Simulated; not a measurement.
A starting guess for TaN:

```xyz
4
Lattice="-1.3756 1.3756 4.6572 1.3756 -1.3756 4.6572 1.3756 1.3756 -4.6572" Properties=species:S:1:pos:R:3 pbc="T T T"
Ta     0.0000     0.0000     4.6572
Ta     1.3756     0.0000     2.3286
N      0.0000     0.0000     8.5320
N      0.0000     1.3756     1.5462
```

What pressure and largest force component does DFT-PBE with PAW potentials find here?

114.6 GPa and 0.70 eV/Å.

Cell and atoms are relaxed under the start's symmetry. What changes?

The volume grows by 24.0 % and the energy changes by -648 meV/atom; space group I4_1md. Structure at the end of this first relaxation, on a 12×12×12 k-mesh:
```xyz
4
Lattice="-1.4574 1.4574 5.1441 1.4574 -1.4574 5.1441 1.4574 1.4574 -5.1441" Properties=species:S:1:pos:R:3 pbc="T T T"
Ta     0.0000     0.0000     5.1313
Ta     1.4574     0.0000     2.5592
N      0.0000     0.0000     9.4368
N      0.0000     1.4574     1.7207
```

A made-up cell: these elements were put on the sites of a structure type; neither database checked (COD, Materials Project) lists it. It is not the phase usual at ambient conditions, which is hexagonal. The cell was relaxed with PBE under the symmetry of its start; its stability against distortions is not shown here. No spin polarisation was allowed. Spin–orbit coupling is left out wherever it is not named.

Potentials: the later of the program's two PAW sets.
